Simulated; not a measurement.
Here is an unrelaxed guess for CaSi3N2.

```
CELL_PARAMETERS angstrom
4.17979 0.00000 0.00000
-2.08989 3.61980 0.00000
0.00000 0.00000 6.63246
ATOMIC_POSITIONS crystal
Ca 0.00000 0.00000 0.00000
Si 0.33333 0.66667 0.64800
Si 0.66667 0.33333 0.35200
Si 0.00000 0.00000 0.50000
N 0.33333 0.66667 0.24792
N 0.66667 0.33333 0.75208
```

Level of theory: DFT PBE, scalar-relativistic, plane waves, PAW. Plane waves to 420 eV, a k mesh through Γ of 6×6×4 on the computed 6-atom cell and Gaussian smearing (0.10 eV); no spin polarisation.

Formation energies are uncorrected and refer to the elements' standard structures at the same level (N₂ as a molecule).

Task: What does a single point on this coarse mesh give?

Result: The pressure is -11.9 GPa (the mean over three directions, positive in compression), the largest force is 0.38 eV/Å, and the energy is +0.88 eV/atom against the elements. The shortest distance is 2.51 Å.

Task: Is it a good guess?

Result: A poor one: relaxing gains about 1.1 eV/atom (the start's value is from the coarse mesh, so the gain is rough) in 27 ionic steps and ends at −0.22 eV/atom on the finer mesh. The symmetry stays P-3m1 (No. 164). The volume per atom shrinks by 29.7 %, from 16.7 to 11.8 Å³. The shortest distance goes from 2.51 Å (Si–N) to 1.95 Å (Si–N). The ratio c/a of the conventional cell changes by a factor of 1.92. Conventional cell: a = 2.991 Å, c = 9.105 Å. Ca has 6 N at 2.49 Å; Si on a site of symmetry 3m is surrounded by 3 N at 1.95 Å and 3 Si at 2.53 Å; N has 3 Si at 1.95 Å and 3 Ca at 2.49 Å; 1 more site not described.

The last run used a 12×12×4 mesh (in the run's order of axes) for its 6-atom cell and Gaussian smearing of 0.10 eV. The relaxation can't lower the symmetry of the start, and the grade says only how near the guess is to its own end. A later test with randomly moved atoms came back to the same energy, though modes that don't fit the test's cell weren't probed.

Wall time of the runs with 6 atoms in the input, where recorded: PBE single point (3 runs), 3.8 to 20 s each; PBE cell relaxation (2 runs), 66 to 93 s each. They ran on one thread of Intel Xeon at 2.7 GHz. Launch command: `dft run input.yaml --threads 1 --pin off --max-ram 2560MiB --backend cpu --events-out ev --progress --plain --runs-dir out`. The times give a sense of scale, and aren't a controlled comparison. The hosts were shared with other jobs. The program was a development build.
